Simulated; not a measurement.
A starting guess for ZrTa:

```xyz
2
Lattice="0.0000 2.7885 2.7885 2.7885 0.0000 2.7885 2.7885 2.7885 0.0000" Properties=species:S:1:pos:R:3 pbc="T T T"
Ta     0.0000     0.0000     0.0000
Zr     2.7885     2.7885     2.7885
```

What pressure does PBE in a plane-wave PAW code find here?

4.9 GPa.

Cell and atoms are relaxed under the start's symmetry. What changes?

The volume grows by 4.7 % and the energy changes by -15 meV/atom; space group Fm-3m. Structure at the end of this first relaxation, on a 10×10×10 k-mesh:
```xyz
2
Lattice="0.0000 2.8316 2.8316 2.8316 0.0000 2.8316 2.8316 2.8316 0.0000" Properties=species:S:1:pos:R:3 pbc="T T T"
Ta     0.0000     0.0000     0.0000
Zr     2.8316     2.8316     2.8316
```

The start of the workflow was typed in or built on a structure type; neither database checked (COD, Materials Project) lists it. Its standing as an ambient phase is unchecked. Symmetry was held in the PBE relaxation; its stability against distortions is not shown here. No spin polarisation was allowed. Its formation energy is positive at this level, so this hypothetical rocksalt-type cell is unstable against the separate metals, and metastable at best. Spin–orbit coupling is left out wherever it is not named.

Potentials: the earlier of the program's two PAW sets.
